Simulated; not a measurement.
SrBe, DFT, r2SCAN, PAW with the program's default frozen-core files, scalar-relativistic, run on 1 thread of Intel(R) Xeon(R) Processor @ 2.50GHz (Skylake/Cascade Lake) on a shared host.

The structure comes from a relaxation in the same program, started in the L11 type, and has space group R-3m. Whether it is a known phase or the ground state wasn't checked.

Command: `dft run input.yaml --threads 1 --pin off --max-ram 2048MiB --backend cpu --events-out ev --progress --plain --runs-dir out`

```yaml
crystal:
  lattice:
    - [2.1978077136, -1.2689048751, 3.5962325903]
    - [0.0, 2.5378097502, 3.5962325903]
    - [-2.1978077136, -1.2689048751, 3.5962325903]
  atoms:
    - { symbol: Be, position: [0.0, 0.0, 0.0] }
    - { symbol: Sr, position: [0.5, 0.5, 0.5] }
kpoints:
  mp_grid: { grid: [11, 11, 11] }
  band_path:
    path:
      - [0.0, 0.0, 0.0]
      - [0.5, 0.5, 0.5]
      - [0.7503346261, 0.2496653739, 0.5]
      - [0.5, -0.2496653739, 0.2496653739]
      - [0.5, 0.0, 0.0]
      - [0.0, 0.0, 0.0]
      - [0.3748326869, -0.3748326869, 0.0]
      - [0.6251673131, 0.0, 0.3748326869]
      - [0.5, 0.0, 0.5]
    npoints: 5
scf:
  occupations: { method: fermi_dirac, width: 0.05 }
hamiltonian:
  xc: r2scan
  pseudopotentials: { kind: paw }
output:
  forces: true
  stress: true
  eigenvalues: true
  efg: { contact_densities: true }
```

(1) How large is the problem that the program sets up?

(2) Estimate the wall time and the peak memory.

(3) And the same cell and mesh by full-potential LAPW, asked for forces, stress, eigenvalues and the same band path, on the same hardware?

Answers

(1) 146 irreducible k-points, 1471 plane waves at Γ, 10 bands.

(2) 21 s of wall time for 6 SCF iterations, with a peak of 0.65 GiB. Times on shared machines scatter by tens of per cent.

(3) 49 s, peak memory 0.5 GiB.
